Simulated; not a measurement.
SnI$_{3}$ under strains and displacements

These are results of an electronic-structure code, DFT PBE, scalar-relativistic, plane waves, PAW, not measurements.

Plane waves to 420 eV, a k mesh through Γ of 6×6×6 on the computed 4-atom cell and Gaussian smearing (0.10 eV); no spin polarisation.

Reference cell:

```
CELL_PARAMETERS angstrom
6.01519 0.00000 0.00000
0.00000 6.01519 0.00000
0.00000 0.00000 6.01519
ATOMIC_POSITIONS crystal
Sn 0.00000 0.00000 0.00000
I 0.50000 0.00000 0.00000
I 0.00000 0.00000 0.50000
I 0.00000 0.50000 0.00000
```

Each variant moves atoms of this cell by the vectors given, if any (Å), and then applies a symmetric strain (tensor components, Cartesian axes). The reference cell isn't relaxed at this level. Energies are per atom at zero smearing, counted from the lowest variant. Pressure is positive in compression.

1. strain (xx yy zz yz xz xy, %) -1.76 -1.76 -1.76 -2.00 -2.00 -2.00; moves: Sn1 (-0.024, -0.024, -0.024); I2 (-0.009, 0.017, 0.017); I3 (0.017, 0.017, -0.009); I4 (0.017, -0.009, 0.017)
2. strain (xx yy zz yz xz xy, %) 3.79 3.79 3.79 4.00 4.00 4.00
3. no strain; moves: I3 (-0.055, -0.021, -0.138)

(1) Order the variants by energy, lowest first.

(2) Order them by pressure, highest first.

 Spin polarisation was left out, and a magnetic state may lie lower.

Answers

(1) 3 (0.0 meV/atom), 1 (9.8 meV/atom), 2 (30.3 meV/atom).

(2) 1 (1.20 GPa), 3 (0.30 GPa), 2 (-1.13 GPa).

Time and hardware: 3 timed runs behind this (PBE single point; inputs of 4 atoms) needed 8.5 to 35 s of wall time each, on one thread (processor not recorded). The program was a development build.
